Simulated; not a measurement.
# Energy ranking of MgCd₄S₃ structures

All numbers below come from DFT PBE, scalar-relativistic, plane waves, PAW. All cells share a 420 eV cutoff and Γ-centred k meshes spaced at most about 0.3 Å⁻¹ (about 0.25 or finer for metals, 2π included). No spin polarisation.

Formation energies are uncorrected and refer to the elements' standard structures at the same level.

Temperature and zero-point effects are left out. Only the structures computed here compete, so a lower one can exist. Kohn–Sham gaps at this level usually fall short of measured ones. The reference form of S is held partly by dispersion forces, which this level lacks.

Invented guesses were relaxed alike, and ends that match in structure were merged. ΔE counts from the first row. Coordination counts S atoms around Cd and Mg (those within 1.25 times the shortest such distance or 1.15 times the sum of covalent radii; the shortest distance is added where it is long for a bond; a slash parts the counts of unlike sites).

```json
{"#": "1", "reached from": "a cell proposed by chemical analogy", "type and space group": "P-3m1 (No. 164)", "atoms": "8", "Å³/atom": "23.5", "coordination": "Mg 6, Cd 3", "ΔE (meV/atom)": "0", "gap on mesh (eV)": "0.89"}
{"#": "2", "reached from": "a cell proposed by chemical analogy", "type and space group": "P3m1 (No. 156)", "atoms": "8", "Å³/atom": "25.8", "coordination": "Mg 4, Cd 1/3/3 from 4.0 Å/4", "ΔE (meV/atom)": "24", "gap on mesh (eV)": "0.00"}
{"#": "3", "reached from": "a cell proposed by chemical analogy", "type and space group": "I4/mmm (No. 139)", "atoms": "8", "Å³/atom": "21.6", "coordination": "Mg 6, Cd 1/5", "ΔE (meV/atom)": "48", "gap on mesh (eV)": "0.00"}
{"#": "4", "reached from": "RbCd4As3 type (R-3m)", "type and space group": "R-3m (No. 166)", "atoms": "8", "Å³/atom": "21.7", "coordination": "Mg 6, Cd 3", "ΔE (meV/atom)": "93", "gap on mesh (eV)": "0.00"}
```

The lowest: Space group P-3m1 (No. 164), trigonal, a = 3.845 Å, c = 14.691 Å. Mg has 6 S at 2.66 Å; Cd on its first site has 1 Cd at 2.70 Å and 3 S at 2.73 Å; Cd on its second site has 1 Cd at 2.70 Å and 3 S at 2.74 Å; S on a site of symmetry -3m is surrounded by 6 Cd at 2.73 Å; around S on a site of symmetry 3m lie 3 Mg at 2.66 Å and 3 Cd at 2.74 Å. Its energy over the elements is −0.586 eV/atom. A negative formation energy is needed for stability but isn't enough: competing phases decide. An observed structure of this formula, if there is one, may be missing.

```
Mg Cd S
1.0
     3.84498    0.00000    0.00000
    -1.92249    3.32985    0.00000
     0.00000    0.00000   14.69146
Mg Cd S
1 4 3
Direct
  0.00000 0.00000 0.00000
  0.66667 0.33333 0.39191
  0.33333 0.66667 0.60809
  0.66667 0.33333 0.20838
  0.33333 0.66667 0.79162
  0.00000 0.00000 0.50000
  0.33333 0.66667 0.09921
  0.66667 0.33333 0.90079
```

The second: Space group P3m1 (No. 156), trigonal, a = 4.066 Å, c = 14.438 Å. Mg is surrounded by 4 S at 2.45–2.48 Å; Cd on its first site has 1 S at 2.58 Å and 3 Cd at 2.99 Å; Cd on its second site has 4 S at 2.54–2.55 Å; around S on its first site lie 3 Mg at 2.48 Å and 1 Cd at 2.58 Å; 4 more sites not described. Counting S atoms around Cd and Mg, the first has Mg 6, Cd 3 and the second has Mg 4, Cd 1/3/3 from 4.0 Å/4. Cells relaxed within their symmetry can be saddle points. Some structure types and database cells were kept out of the candidates from the start, so a known form may be missing.
